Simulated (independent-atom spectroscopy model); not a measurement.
**X-ray reflectivity of ZrO₂ / GaP / In / Ni / Si**

Calculated: specular X-ray reflectivity by Parratt recursion with Névot-Croce roughness and Henke factors; no beam divergence or background; θ is the grazing angle of incidence, not 2θ. Photon energy 8047.8 eV; layers from the top.

```tsv
layer	density (g/cm³)	thickness (nm)	roughness of its top (nm)
ZrO₂	4.84	3.22	0.96
GaP	4.11	3.83	0.45
In	6.48	8.96	0.81
Ni	8.04	9.25	0.81
Si	2.33	substrate	0.11
```

(θ (°), log₁₀ R): (0.090, -0.01), (0.130, -0.02), (0.170, -0.03), (0.210, -0.04), (0.250, -0.06), (0.290, -0.10), (0.330, -0.24), (0.370, -1.03), (0.410, -1.09), (0.450, -1.29), (0.490, -1.89), (0.530, -1.48), (0.570, -1.70), (0.610, -2.77), (0.650, -2.18), (0.690, -1.92), (0.730, -2.22), (0.770, -3.55), (0.810, -2.84), (0.850, -2.43), (0.890, -2.58), (0.930, -3.16), (0.970, -3.64), (1.010, -3.28), (1.050, -3.41), (1.090, -3.81), (1.130, -3.54), (1.170, -3.32), (1.210, -3.43), (1.250, -3.77), (1.290, -3.85), (1.330, -3.65), (1.370, -3.65), (1.410, -3.85), (1.450, -4.08), (1.490, -4.14), (1.530, -4.14), (1.570, -4.14), (1.610, -4.08), (1.650, -4.06), (1.690, -4.16), (1.730, -4.35), (1.770, -4.37), (1.810, -4.26), (1.850, -4.25), (1.890, -4.40), (1.930, -4.61), (1.970, -4.60), (2.010, -4.49), (2.050, -4.50)

The reflectivity stays below one half from 0.37° on. Away from its ends the grid shows 9 minima deeper than 0.02 in log₁₀ R, and log₁₀ R is -4.5 at 2.05°.
